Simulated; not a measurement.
Cr: forces and stress

The cell: Cr in a typed cell, space group Cmcm, 2 atoms, 11.57 Å³ an atom.

```
CELL_PARAMETERS angstrom
-1.42500 1.42500 1.42500
1.42500 -1.42500 1.42500
2.85000 2.85000 -2.85000
ATOMIC_POSITIONS crystal
Cr 0.98158 0.98158 0.75000
Cr 0.01842 0.01842 0.25000
```

DFT with all electrons, LAPW (development build of 0.2); PBE, scalar-relativistic with Dirac core shells (Cr 2p), point nuclei, basis target 0.025 meV an atom. Sampling: 8×8×4 Γ-centred k-points, Fermi–Dirac smearing of 0.1 eV. No spin polarisation. The k mesh is on the coarse side. No moments are allowed, though the real material may carry them. Atoms are numbered as listed.

Q: Predict forces, stress and pressure.

A: 
Forces (eV/Å): Cr1 (0.000, 0.000, 0.318); Cr2 (0.000, 0.000, -0.318).

Pressure 0.35 GPa; stress xx yy zz yz xz xy (GPa, compression positive): 0.27 0.27 0.50 0.00 0.00 -0.02.

Timing: the PBE single point behind this (2 atoms in its input) took 20 s of wall time on one thread (processor not recorded). The command was `dft run in.yaml --backend cpu --pin off --plain --threads 1 --events-out e.ndjson --runs-dir o`. The host was shared, so the time is rough.
